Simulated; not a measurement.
Consider the following.

Ta2O5:
```xyz
7
Lattice="3.6700 0.0000 0.0000 0.0000 3.8590 0.0000 0.0000 0.0000 6.4334" Properties=species:S:1:pos:R:3 pbc="T T T"
Ta     1.8350     0.0000     3.2167
Ta     0.0000     0.0000     0.0000
O      1.8350     1.9295     3.2167
O      0.0000     0.0000     4.3698
O      0.0000     0.0000     2.0635
O      0.0000     1.9295     0.0000
O      1.8350     0.0000     0.0000
```

This is the PBEsol-relaxed structure. Cartesian axes are those of the cell as given.

Problem. All from plane-wave PAW PBEsol, unless another level is named. Estimate the electronic dielectric constant ε∞ (DFPT).

Solution. 6.95 (xx), 7.73 (yy), 5.27 (zz).

Problem. Next, the Born charges (a third of the trace)?

Solution. Ta +8.58 to +8.62, O -3.71 to -3.24 e.

Space group Pmmm. The first step of the workflow began from a Materials Project structure, measured or hypothetical; the Crystallography Open Database copy checked does not list it. COD files the formula under space group No. 49, so this cell is another polymorph or a model. Whether it is the stable phase at ambient conditions was not checked. The PBEsol relaxation kept the symmetry of its start. At this level the phase is dynamically unstable (imaginary phonons). The run is not spin-polarised. Spin–orbit coupling is left out wherever it is not named.

Potentials: the later of the program's two PAW sets.
